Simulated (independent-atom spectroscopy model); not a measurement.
# X-ray reflectivity of AlAs / WO₃ / NiO / CeO₂ / MgO

Simulated: specular X-ray reflectivity by Parratt recursion with Névot-Croce roughness and Henke factors; no beam divergence or background; θ is the grazing angle of incidence, not 2θ. Photon energy 8047.8 eV; layers from the top.

```
layer  density (g/cm³)  thickness (nm)  roughness of its top (nm)
 AlAs             3.31            15.2                       0.17
  WO₃             6.57            15.1                       0.66
  NiO             6.23            1.79                       0.12
 CeO₂             6.93            11.5                        0.6
  MgO             3.58       substrate                       0.47
```

(θ (°), log₁₀ R): (0.070, -0.01), (0.090, -0.01), (0.110, -0.01), (0.130, -0.01), (0.150, -0.02), (0.170, -0.02), (0.190, -0.03), (0.210, -0.04), (0.230, -0.05), (0.250, -0.07), (0.270, -0.11), (0.290, -0.23), (0.310, -0.47), (0.330, -0.47), (0.350, -0.54), (0.370, -1.18), (0.390, -1.17), (0.410, -0.97), (0.430, -1.24), (0.450, -1.97), (0.470, -2.59), (0.490, -2.79), (0.510, -3.65), (0.530, -2.42), (0.550, -2.21), (0.570, -2.51), (0.590, -2.88), (0.610, -2.23), (0.630, -1.94), (0.650, -1.95), (0.670, -2.24), (0.690, -2.93), (0.710, -3.57), (0.730, -3.03), (0.750, -3.11), (0.770, -3.96), (0.790, -3.92), (0.810, -3.20), (0.830, -3.15), (0.850, -3.42)

The reflectivity stays below one half from 0.31° on. Away from its ends the grid shows 5 minima deeper than 0.02 in log₁₀ R, and log₁₀ R is -3.4 at 0.85°.
